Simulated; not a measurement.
NiO (nearly rock salt, R-3m) at seven volumes, PBE (plane waves, PAW), shape and atoms relaxed at each. One row is withheld.

```csv
V (Å³/atom),P (GPa)
8.381,22.57
8.657,?
8.933,6.31
9.210,0.00
9.486,-5.34
9.762,-9.87
10.039,-13.70
```

Fit the shown pressures and predict the withheld one.

P = (3/2)B₀(x^(7/2) − x^(5/2))[1 + (3/4)(B′ − 4)(x − 1)] with x = (V₀/V)^(2/3). Least squares on the six rows gives V₀ = 9.210 Å³/atom, B₀ = 193 GPa, B′ = 4.54. At V = 8.657, x = 1.0421 and P = 13.76 GPa. The run itself gave 13.76 GPa.

The cell lies within 0.08 Å of space group Fm-3m (rock salt), so the lower symmetry may be a remainder of the relaxation or due to the spin order. The cell was relaxed with PBE under the symmetry of its start, as lowered by the spin order. The final state is antiferromagnetic, chosen from 3 collinear starts compared on coarse meshes (ties went to the first, and starts can fall back to one state), not a proven ground state. Textbook magnetic order: antiferromagnetic. No Hubbard U is applied.

Potentials: the later of the program's two PAW sets.
